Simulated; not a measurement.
MgGa₂O₄ (spinel, Fd-3m), DFT-PBEsol with PAW potentials, all energies at zero smearing, with the estimated change up to a 700 eV cutoff added, with one set of potentials and settings (totals compare only within such a set). Cell of 14 atoms (4 Ga, 2 Mg, 8 O): -23294.187 eV.

```
element                            reference phase  E (eV/atom)
-------  -----------------------------------------  -----------
Ga                       Cmce, 4 atoms in the cell   -3743.2031
Mg                   P6_3/mmc, 2 atoms in the cell   -1912.0511
O        C2/m, 4 atoms in the cell, spin-polarised    -558.3554
```

Formation energy per atom, worked out: (-23294.187 − 4×(-3743.2031) − 2×(-1912.0511) − 8×(-558.3554))/14 = -2.174 eV/atom (-210 kJ per mol of atoms), at 0 K, without zero-point energy or fitted corrections.

The cell was relaxed with PBEsol under the symmetry of its start; of distortions, only those at the zone centre were tested. The references are the lowest solids computed at this level, not always the standard phases (solids in place of the gases).

Potentials: the later of the program's two PAW sets.
